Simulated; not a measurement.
# ThAs3 (AuCu3-type structure)

Computed with an electronic-structure code (plane waves, PAW, 420 eV cutoff): PBEsol, scalar-relativistic, no spin polarisation, Γ-centred 8×8×8 mesh, 0.05 eV Gaussian smearing; PAW files: the program's generated set soft_2.

```xyz
4
Lattice="4.3468 0.0000 0.0000 0.0000 4.3468 0.0000 0.0000 0.0000 4.3468" Properties=species:S:1:pos:R:3 pbc="T T T"
Th    0.0000    0.0000    0.0000
As    0.0000    2.1734    2.1734
As    2.1734    2.1734    0.0000
As    2.1734    0.0000    2.1734
```

This is a trial structure made by placing the elements on a prototype's sites, so it needn't be the stable form.

The cell above was scaled in volume, its shape and atoms being fixed by the lattice's symmetry. Energies are counted from the cell above.

```tsv
V (Å³/atom)	ΔE (meV/atom)	P (GPa)
19.71	11.0	4.5
20.12	2.7	2.1
20.53	0.0	0.0
20.94	2.5	-1.9
21.35	?	?
```

Question: Fill in the withheld row.

Answer: ΔE (meV/atom): 9.7, P (GPa): -3.7.

Question: What do the points give for the equilibrium volume, the bulk modulus and its pressure derivative (third-order Birch–Murnaghan)?

Answer: V0 = 20.53 Å³/atom, B0 = 101 GPa, B0′ = 3.6.

B0·V0 = 100.6 GPa × 20.53 Å³ = 12.89 eV/atom sets the scale: near the minimum ΔE ≈ ½ B0 V0 x², with x = V/V0 − 1, and a pressure of 1.0 GPa squeezes the volume by about 1 %. At the ends of the curve: x = −4.0 % predicts 10.3 meV/atom and the run gives 11.0; x = +4.0 % predicts 10.3 meV/atom and the run gives 9.7. The curve is steeper than the parabola on the compressed side and flatter on the expanded side: the bulk modulus rises with pressure.

No spin–orbit coupling, a notable omission for heavy elements. The cell is a metal with an odd number of electrons, and spin polarisation wasn't tried.

Cost: 5 of the runs behind this (PBEsol single point; inputs of 4 atoms) needed 2.6 to 11 s of wall time each (median 3 s), on 4 threads (processor not recorded). The program was a development build.
